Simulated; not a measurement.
Li₂CeP₂:
```
Li2CeP2
1.0
    4.15187     0.00000     0.00000
   -2.07594     3.59563     0.00000
    0.00000     0.00000     6.65645
Li Ce P
2 1 2
Direct
  0.66667   0.33333   0.37877
  0.33333   0.66667   0.62123
  0.00000   0.00000   0.00000
  0.66667   0.33333   0.76872
  0.33333   0.66667   0.23128
```

Relaxed with r²SCAN.

### Question
Give charges and volumes of the independent atoms from Bader basins, with the unnamed program at the r²SCAN level (PAW).

### Answer


| atom | Bader charge (e) | Bader volume (Å³) |
|---|---|---|
| Li1 | +0.87 | 3.8 |
| Ce3 | +1.71 | 19.7 |
| P4 | -1.72 | 36.1 |

Space group P-3m1. The first step of the workflow began from a Materials Project structure, measured or hypothetical; the Crystallography Open Database copy checked does not list it. Its standing as an ambient phase is unchecked. The cell was relaxed with r²SCAN under the symmetry of its start; of distortions, only those at the zone centre were tested. No spin polarisation was allowed. The 4f shell is in the valence. No Hubbard U is applied. Spin–orbit coupling is left out wherever it is not named.

Potentials: the later of the program's two PAW sets.
